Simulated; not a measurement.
rocksalt-structured CmBi

Method: PBE, scalar-relativistic; collinear spin; PAW, 420 eV, Γ-centred 10×10×10 mesh, 0.05 eV Gaussian smearing. The datasets are the program's generated set soft_2.

```
Cm Bi
1.0
     0.00000    3.22940    3.22940
     3.22940    0.00000    3.22940
     3.22940    3.22940    0.00000
Cm Bi
1 1
Direct
  0.50000 0.50000 0.50000
  0.00000 0.00000 0.00000
```

The compound is reported in the structure type of the start.

Magnetic state: ferromagnetic, site spin moments Cm 6.81; Bi -0.06 μB.

The run above is the reference. The same cell was run again with other input settings; several of them aren't fit for production, so the rows show the settings' effect and aren't properties of the material.

```tsv
keys changed	outcome	ΔE (meV/atom)	P (GPa)	gap on the mesh (eV)	cell moment (μB)	largest force component (eV/Å)	SCF iterations	rough core-seconds	new warnings
none (reference)	converged	0.0	0.0	metal	7.00	0.000	–	–	–
basis.ecutwfc: 420 → "500 eV"; scf.n_extra_bands: 2	refused	–	–	–	–	–	0	0.1	–
kpoints.mp_grid.grid: [10, 10, 10] → [15, 15, 15]	converged	0.3	0.0	metal	7.00	0.000	9	28	–
hamiltonian.pseudopotentials: {"kind": "nc"}; hamiltonian.dispersion: "d4"	converged	–	-20.3	metal	6.99	0.000	24	26	cutoff below recommended
hamiltonian.hubbard: {"sites": [{"species": "Cm", "l": "f", "u_eff": 3.0}], "double_counting": "fll"}; kpoints.mp_grid.grid: [10, 10, 10] → [12, 12, 12]	converged	–	0.4	metal	7.00	0.000	9	22	filled band counts differ across k points
```

ΔE is the energy with the smearing extrapolated to zero. It is left out where the change alters the Hamiltonian or the spin treatment. The varied runs start from atomic densities (corrected by the program's trained start where that serves), with the default search for lower states unless a row changes it, while the reference went on from a saved state, so a magnet may end in another state whatever the setting.

- Message for «basis.ecutwfc: 420 → "500 eV"; scf.n_extra_bands: 2»: inconsistent input (scf.n_extra_bands): n_bands = 19 cannot host the net starting moment |Σ_I m_I| = 7.0000 μB: with N_el = 33 the majority spin channel must hold (N_el + |M|)/2 = 20.0000 electrons at no more than one per band — at least 20 bands (19 bands cap the reachable moment at 2·n_bands − N_el = 5.0000 μB); …

Question: What happens with these changes: scf.occupations.method: "gaussian" → "fermi_dirac"; scf.occupations.width: 0.05 → 0.2?

Answer: outcome converged, ΔE (meV/atom) 12.5, P (GPa) 0.2, gap on the mesh (eV) metal, cell moment (μB) 6.84, largest force component (eV/Å) 0.000, SCF iterations 11, rough core-seconds 16.

Question: What happens with these changes: hamiltonian.xc: "pbe" → "pbesol"; scf.mixing.preconditioner: "kerker"?

Answer: outcome converged, P (GPa) -2.8, gap on the mesh (eV) metal, cell moment (μB) 7.00, largest force component (eV/Å) 0.000, SCF iterations 10, rough core-seconds 13.

Other pseudopotential files need their own cutoff; where it is too low, pressure and moments show the cutoff and not the files.

The pair part of a dispersion correction pulls inward (a three-body part mostly pushes out), and in metals and ionic crystals with large ions it often overbinds.

2 further runs (cut off, refused for memory, with changed atoms or starts, or in doubt) are left out.

Of the reference: Without a U the 5f levels of Cm lie too near the Fermi level, so their share of the states there, and what hangs on it, is overstated. For elements this heavy, spin–orbit coupling would shift levels and gaps; it isn't included here. The run wasn't fully tested for a lower electronic state. Site moments are of spin, integrated over atomic spheres.
